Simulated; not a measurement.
Input:

LiMnO$_{2}$:
```cif
data_Li4Mn4O8
_chemical_formula_sum 'Li4 Mn4 O8'
_space_group_name_H-M_alt 'P 1'
_space_group_IT_number 1
_cell_length_a 5.33769
_cell_length_b 5.68266
_cell_length_c 5.33701
_cell_angle_alpha 90.000
_cell_angle_beta 117.549
_cell_angle_gamma 90.000
loop_
_space_group_symop_operation_xyz
  'x, y, z'
loop_
_atom_site_label
_atom_site_type_symbol
_atom_site_fract_x
_atom_site_fract_y
_atom_site_fract_z
_atom_site_occupancy
Li1 Li 0.00000 0.61897 0.75000 1
Li2 Li 0.00000 0.38103 0.25000 1
Mn1 Mn 0.00000 0.13327 0.75000 1
Mn2 Mn 0.00000 0.86673 0.25000 1
O1 O 0.75000 0.64232 0.00000 1
O2 O 0.25000 0.35768 0.00000 1
O3 O 0.25000 0.89747 0.00000 1
O4 O 0.75000 0.10253 0.00000 1
Li3 Li 0.50000 0.61897 0.25000 1
Li4 Li 0.50000 0.38103 0.75000 1
Mn3 Mn 0.50000 0.13327 0.25000 1
Mn4 Mn 0.50000 0.86673 0.75000 1
O5 O 0.25000 0.64232 0.50000 1
O6 O 0.75000 0.35768 0.50000 1
O7 O 0.75000 0.89747 0.50000 1
O8 O 0.25000 0.10253 0.50000 1
```
The run is spin-polarised; directions of the spins, atom by atom: 0 0 ↑ ↑ 0 0 0 0 0 0 ↓ ↓ 0 0 0 0.

This is the PBEsol-relaxed structure.

Task: All from PBEsol in a plane-wave PAW code, unless another level is named. Estimate the formation energy from the elements (no fitted shifts).

Result: -1.85 eV/atom.

Task: And the band gap?

Result: 1.12 eV (smallest direct gap 1.12 eV).

Task: Next, the electron effective mass?

Result: 0.95, 2.5, 3.1 mₑ (principal values).

Space group Pmmn. The workflow started from a Materials Project entry (that database holds measured and hypothetical structures alike); the Crystallography Open Database files this formula in space group No. 59, but the cells were not matched. Whether it is the stable phase at ambient conditions was not checked. Symmetry was held in the PBEsol relaxation, as lowered by the spin order; whether a distortion lowers the energy is not shown. Spin order of the final state: antiferromagnetic, chosen from 5 collinear starts compared on coarse meshes (ties went to the first, and starts can fall back to one state), not a proven ground state. No Hubbard U is applied. The references are the lowest solids computed at this level, not always the standard phases (solids in place of the gases).

Potentials: the later of the program's two PAW sets.
